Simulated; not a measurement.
AgF (rock salt, space group No. 225) at seven volumes, PBE (plane waves, PAW), scaled uniformly. One row is withheld.

```json
[
 {"V (Å³/atom)": "14.416", "P (GPa)": "7.06"},
 {"V (Å³/atom)": "14.891", "P (GPa)": "4.27"},
 {"V (Å³/atom)": "15.367", "P (GPa)": "?"},
 {"V (Å³/atom)": "15.842", "P (GPa)": "0.00"},
 {"V (Å³/atom)": "16.317", "P (GPa)": "-1.57"},
 {"V (Å³/atom)": "16.792", "P (GPa)": "-2.86"},
 {"V (Å³/atom)": "17.268", "P (GPa)": "-3.92"}
]
```

**Question.** Fit the shown pressures and predict the withheld one.

**Answer.** P = (3/2)B₀(x^(7/2) − x^(5/2))[1 + (3/4)(B′ − 4)(x − 1)] with x = (V₀/V)^(2/3). Least squares on the six rows gives V₀ = 15.845 Å³/atom, B₀ = 57.8 GPa, B′ = 5.48. At V = 15.367, x = 1.0206 and P = 1.93 GPa. The run itself gave 1.93 GPa.

Space group Fm-3m (rock salt). The workflow started from an entry of the Crystallography Open Database (COD). Its standing as an ambient phase is unchecked. The PBE relaxation kept the symmetry of its start; whether a distortion lowers the energy is not shown. The run is not spin-polarised.

Potentials: the later of the program's two PAW sets.
